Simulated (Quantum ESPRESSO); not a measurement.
Ge3Si4, input and log of a self-consistent run

A calculation, not a measurement. The program is pw.x of Quantum ESPRESSO 7.5 (plane-wave density functional theory). The cell is made up: 7 atoms on a zincblende/diamond lattice with one site empty, with randomly drawn elements, strain and displacements, not relaxed. PseudoDojo standard norm-conserving files (v0.5 for PBE, v0.4.1 for LDA and PBEsol) set the functional; there is no spin polarisation, spin-orbit coupling or dispersion term, and the masses in the input are unused placeholders. A spin-polarised start on this cell or one of its family kept no moment.

Input:

```
&control calculation='scf', pseudo_dir='./dojo.nc.sr.pbe.v0_5.standard.upf', outdir='./o', disk_io='medium', tprnfor=.true., tstress=.true. /
&system ibrav=0, nat=7, ntyp=2, nbnd=39, ecutwfc=77.98206166, nosym=.true., tot_charge=0,
 occupations='smearing', smearing='fd', degauss=0.0073498644
/
&electrons conv_thr=7.350e-09, electron_maxstep=60, /
ATOMIC_SPECIES
Ge 1.0 Ge.upf
Si 1.0 Si.upf
CELL_PARAMETERS angstrom
5.3069 0.1374 0.0641
0.1395 5.3933 0.0651
0.0657 0.0667 5.4122
ATOMIC_POSITIONS angstrom
Ge -0.0379 0.0911 0.0536
Si 0.1685 2.7034 2.7035
Ge 2.6895 0.1168 2.7137
Si 2.8344 2.6822 0.0281
Si 1.5606 4.0821 4.1533
Ge 4.1383 1.5224 4.0704
Si 4.1019 4.1533 1.5013
K_POINTS automatic
6 6 6 1 1 1
```

The log is shortened where brackets say so; the opening notice, blank lines, dates and the lines on written files are dropped, and the path of the files is cut. It prints rydbergs, bohrs and kilobars, and counts compression as positive stress.

```
     Program PWSCF v.7.5
     Parallel version (MPI & OpenMP), running on       1 processor cores
     Number of MPI processes:                 1
     Threads/MPI process:                     1
     [start-up lines left out]
     bravais-lattice index     =            0
     lattice parameter (alat)  =      10.0327  a.u.
     unit-cell volume          =    1044.3593 (a.u.)^3
     number of atoms/cell      =            7
     number of atomic types    =            2
     number of electrons       =        58.00
     number of Kohn-Sham states=           39
     kinetic-energy cutoff     =      77.9821  Ry
     charge density cutoff     =     311.9282  Ry
     scf convergence threshold =      7.3E-09
     mixing beta               =       0.7000
     number of iterations used =            8  plain     mixing
     Exchange-correlation= PBE
                           (   1   4   3   4   0   0   0)
     [axes and pseudopotential details left out]
   Cartesian axes
     site n.     atom                  positions (alat units)
         1        Ge     tau(   1) = (  -0.0071387   0.0171593   0.0100959  )
         2        Si     tau(   2) = (   0.0317382   0.5092045   0.5092233  )
         3        Ge     tau(   3) = (   0.5065863   0.0220001   0.5111446  )
         4        Si     tau(   4) = (   0.5338793   0.5052113   0.0052928  )
         5        Si     tau(   5) = (   0.2939500   0.7688924   0.7823034  )
         6        Ge     tau(   6) = (   0.7794781   0.2867548   0.7666886  )
         7        Si     tau(   7) = (   0.7726219   0.7823034   0.2827805  )
     number of k points=   108  Fermi-Dirac smearing, width (Ry)=  0.0073
     Number of k-points >= 100: set verbosity='high' to print them.
     Dense  grid:    97155 G-vectors     FFT dimensions: (  60,  60,  60)
     Estimated max dynamical RAM per process >     120.87 MB
     Initial potential from superposition of free atoms
     starting charge      57.9951, renormalised to      58.0000
     Starting wfcs are   43 randomized atomic wfcs
     total cpu time spent up to now is       29.9 secs
     per-process dynamical memory:    74.3 Mb
     Self-consistent Calculation
     iteration #  1     ecut=    77.98 Ry     beta= 0.70
     Davidson diagonalization with overlap
     ethr =  1.00E-02,  avg # of iterations =  4.0
     Threshold (ethr) on eigenvalues was too large:
     Diagonalizing with lowered threshold
     Davidson diagonalization with overlap
     ethr =  2.70E-04,  avg # of iterations =  6.5
     total cpu time spent up to now is      214.7 secs
     total energy              =    -569.49882930 Ry
     estimated scf accuracy    <       0.18027350 Ry
     iteration #  2     ecut=    77.98 Ry     beta= 0.70
     Davidson diagonalization with overlap
     ethr =  3.11E-04,  avg # of iterations =  2.0
     total cpu time spent up to now is      283.5 secs
     total energy              =    -569.51376394 Ry
     estimated scf accuracy    <       0.06017344 Ry
     iteration #  3     ecut=    77.98 Ry     beta= 0.70
     Davidson diagonalization with overlap
     ethr =  1.04E-04,  avg # of iterations =  2.0
     total cpu time spent up to now is      343.0 secs
     total energy              =    -569.52943529 Ry
     estimated scf accuracy    <       0.01272231 Ry
     iteration #  4     ecut=    77.98 Ry     beta= 0.70
     Davidson diagonalization with overlap
     ethr =  2.19E-05,  avg # of iterations =  3.6
     total cpu time spent up to now is      414.3 secs
     total energy              =    -569.53168389 Ry
     estimated scf accuracy    <       0.00281031 Ry
     iteration #  5     ecut=    77.98 Ry     beta= 0.70
     Davidson diagonalization with overlap
     ethr =  4.85E-06,  avg # of iterations =  7.2
     total cpu time spent up to now is      486.1 secs
     total energy              =    -569.53229412 Ry
     estimated scf accuracy    <       0.00013863 Ry
     iteration #  6     ecut=    77.98 Ry     beta= 0.70
     Davidson diagonalization with overlap
     ethr =  2.39E-07,  avg # of iterations =  2.4
     total cpu time spent up to now is      541.1 secs
     total energy              =    -569.53232315 Ry
     estimated scf accuracy    <       0.00002362 Ry
     iteration #  7     ecut=    77.98 Ry     beta= 0.70
     Davidson diagonalization with overlap
     ethr =  4.07E-08,  avg # of iterations =  2.1
     total cpu time spent up to now is      598.6 secs
     total energy              =    -569.53232919 Ry
     estimated scf accuracy    <       0.00000238 Ry
     iteration #  8     ecut=    77.98 Ry     beta= 0.70
     Davidson diagonalization with overlap
     ethr =  4.10E-09,  avg # of iterations =  2.3
     total cpu time spent up to now is      655.8 secs
     total energy              =    -569.53232974 Ry
     estimated scf accuracy    <       0.00000031 Ry
     iteration #  9     ecut=    77.98 Ry     beta= 0.70
     Davidson diagonalization with overlap
     ethr =  5.29E-10,  avg # of iterations =  2.8
     total cpu time spent up to now is      703.2 secs
     total energy              =    -569.53232982 Ry
     estimated scf accuracy    <       0.00000007 Ry
     iteration # 10     ecut=    77.98 Ry     beta= 0.70
     Davidson diagonalization with overlap
     ethr =  1.16E-10,  avg # of iterations =  2.0
     total cpu time spent up to now is      741.0 secs
     End of self-consistent calculation
     Number of k-points >= 100: set verbosity='high' to print the bands.
     the Fermi energy is     7.2734 ev
!    total energy              =    -569.53232984 Ry
     estimated scf accuracy    <          3.7E-09 Ry
     smearing contrib. (-TS)   =      -0.00558445 Ry
     internal energy E=F+TS    =    -569.52674539 Ry
     The total energy is F=E-TS. E is the sum of the following terms:
     one-electron contribution =    -361.26974275 Ry
     hartree contribution      =     213.48476298 Ry
     xc contribution           =    -143.19791513 Ry
     ewald contribution        =    -278.54385049 Ry
     convergence has been achieved in  10 iterations
     Forces acting on atoms (cartesian axes, Ry/au):
     atom    1 type  1   force =     0.07430520   -0.05484091    0.04152419
     atom    2 type  2   force =     0.05913201    0.01715227   -0.00671645
     atom    3 type  1   force =    -0.04300707    0.03921986    0.00763201
     atom    4 type  2   force =    -0.03796584    0.05208589    0.07209185
     atom    5 type  2   force =    -0.04302876   -0.00135723    0.00122281
     atom    6 type  1   force =    -0.01702871   -0.01370269   -0.05828710
     atom    7 type  2   force =     0.00759318   -0.03855717   -0.05746731
     Total force =     0.193554     Total SCF correction =     0.000327
     Computing stress (Cartesian axis) and pressure
          total   stress  (Ry/bohr**3)                   (kbar)     P=       56.67
   0.00046175  -0.00032420  -0.00019441           67.93      -47.69      -28.60
  -0.00032420   0.00031772  -0.00019108          -47.69       46.74      -28.11
  -0.00019441  -0.00019108   0.00037616          -28.60      -28.11       55.33
     init_run     :     25.42s CPU     29.81s WALL (       1 calls)
     electrons    :    692.83s CPU    711.12s WALL (       1 calls)
     forces       :      7.80s CPU      7.89s WALL (       1 calls)
     stress       :     27.28s CPU     27.41s WALL (       1 calls)
     [timing details left out]
     PWSCF        :  12m33.57s CPU  12m56.82s WALL
     JOB DONE.
```

In other units: free energy -7748.882 eV for the cell, pressure 5.67 GPa, largest force component 1.910 eV/Å. A rerun of the same cell at another strain at 1347 eV and a 8 x 8 x 8 mesh moved values by no more than 0.010 eV in energy, 0.04 GPa in stress and 0.008 eV/Å in force.